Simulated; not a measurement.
Phonons of a relaxed structure of C by density-functional perturbation theory (low response-accuracy setting, no LO–TO term) at Γ and zone-boundary points with q components 0 or ½ of the primitive reciprocal vectors. Level of theory: PBEsol (plane waves to 420 eV, PAW, scalar-relativistic). Γ-centred k-mesh 12×12×6, Fermi–Dirac smearing 0.05 eV.

```
C
1.0
    2.49873     0.00000     0.00000
   -1.24936     2.16396     0.00000
    0.00000     0.00000     4.16061
C
4
Direct
  0.33333   0.66667   0.06280
  0.66667   0.33333   0.56280
  0.66667   0.33333   0.93720
  0.33333   0.66667   0.43720
```

Space group P6₃/mmc (No. 194), AFLOW prototype A_hP4_194_f (as in C).

### Question
Is this structure dynamically stable at those wavevectors?

### Answer
No instability shows at these points (nothing beyond 15i cm⁻¹, the threshold used here). Other wavevectors were not sampled, so this does not prove stability.

### Question
Give the phonon wavenumbers.

### Answer
```csv
q,wavenumbers (cm⁻¹; i marks imaginary)
Γ,"0 (×3), 523 (×2), 1061, 1199 (×2), 1242, 1280, 1310 (×2)"
"M (½, 0, 0)","540, 680, 756, 962, 967, 999, 1076, 1117, 1164, 1214, 1228, 1237"
"A (0, 0, ½)","389 (×4), 711 (×2), 1251 (×4), 1292 (×2)"
"L (½, 0, ½)","658 (×2), 709 (×2), 1050 (×2), 1144 (×2), 1184 (×2), 1223 (×2)"
```

No spin polarisation in the result.
